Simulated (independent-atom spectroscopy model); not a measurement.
# Angle-resolved photoemission from 0.35 nm BN on Si

Simulated: angle-resolved photoelectron peak ratio of a uniform film on a substrate, with effective attenuation lengths from TPP-2M inelastic mean free paths (nominal band gaps) corrected for elastic scattering by the single-scattering albedo, Dirac-Hartree-Slater cross sections, magic-angle geometry in the dipole approximation. Angles are from the surface normal. Film BN (2.03 g/cm³) on Si (2.33 g/cm³), photon energy 1486.7 eV, peaks N 1s (film) and Si 2s (substrate).

Attenuation lengths: 2.86 nm for the film peak in the film, 3.41 nm for the substrate peak in the film and 2.75 nm in the substrate.

The ratio is R = R∞·[1 − exp(−d/(L_f cos θ))]/exp(−d/(L_s cos θ)), with L_f and L_s the first two lengths and R∞ = 1.930 the ratio of the bulk signals, which holds the third.

| emission angle (°) | film/substrate ratio |
| --- | --- |
| 0 | 0.246 |
| 10 | 0.250 |
| 20 | 0.263 |
| 30 | 0.286 |
| 40 | 0.326 |
| 45 | 0.354 |
| 50 | 0.392 |
| 55 | 0.443 |
